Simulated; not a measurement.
Data:

Si$_{3}$N$_{4}$:
Space group I-43d (No. 220); a = b = c = 6.455 Å, α = β = γ = 90.00°

| atom | site | symmetry | x | y | z |
|---|---|---|---|---|---|
| N | 16c | .3. | 0.0307 | 0.0307 | 0.0307 |
| Si | 12b | -4.. | 0.1250 | 0.5000 | 0.2500 |
(The calculation used a cell of 14 atoms; values per cell refer to that cell.)

This is the PBEsol-relaxed structure.

Problem. All from PBEsol (plane waves, PAW), unless another level is named. Predict the electronic dielectric constant ε∞ (DFPT).

Solution. 4.75.

Problem. Give the static dielectric constant ε0 (ions relaxed, cell fixed).

Solution. 9.59.

The workflow started from an entry of the Crystallography Open Database (COD), which files this formula under 4 space groups. It is not the phase usual at ambient conditions (space group No. 176). The cell was relaxed with PBEsol under the symmetry of its start; phonons on a q-mesh show no instability.

Potentials: the earlier of the program's two PAW sets. The files were generated under PBE; for other functionals the program regenerates the frozen cores, and for LDA and PBEsol the local potential too.
